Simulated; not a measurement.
## How the vibrations of TaRh3 change with volume

Computed with DFT LDA, scalar-relativistic, plane waves, PAW. Settings: 420 eV plane-wave cutoff, Γ-centred 12×12×12 mesh, Fermi-Dirac smearing of 0.15 eV. No spin polarisation. Phonons by linear response, acoustic sum rule imposed.

The cell, relaxed at this level:
```
CELL_PARAMETERS angstrom
3.82129 0.00000 0.00000
0.00000 3.82129 0.00000
0.00000 0.00000 3.82129
ATOMIC_POSITIONS crystal
Ta 0.00000 0.00000 0.00000
Rh 0.00000 0.50000 0.50000
Rh 0.50000 0.00000 0.50000
Rh 0.50000 0.50000 0.00000
```

In a metal, frequencies depend on the k mesh and the smearing, soft modes most. Spin–orbit coupling is left out, which can shift energies with elements as heavy as these.

Cells at 0.98 and 1.02 times the equilibrium volume were relaxed in shape and atoms as far as symmetry leaves them free; γ = −d ln ν / d ln V, modes matched by rank.

Problem. Give the optical frequencies at Γ (cm⁻¹) at the three volumes and the mode Grüneisen parameters.

Solution.
| 0.98 V | V | 1.02 V | γ | degeneracy |
| --- | --- | --- | --- | --- |
| 141 | 132 | 123 | 3.32 | 3 |
| 192 | 183 | 174 | 2.50 | 3 |
| 244 | 232 | 221 | 2.48 | 3 |

Problem. What pressures hold the two strained cells, and what bulk modulus follows?

Solution. 6.55 GPa at 0.98 V and -5.84 GPa at 1.02 V, so B = −dP/d ln V ≈ 310 GPa.

Wall time of the runs, where recorded: LDA single point (2 runs, 4 atoms), 7.5 to 7.7 s each; LDA cell relaxation (4 atoms), 39 s; LDA phonon run (3 runs), 5.1 to 5.3 min each. They ran on one thread of Arm Neoverse V1. Each time covers all that its run computed. The hosts were shared with other jobs. The program was a development build.
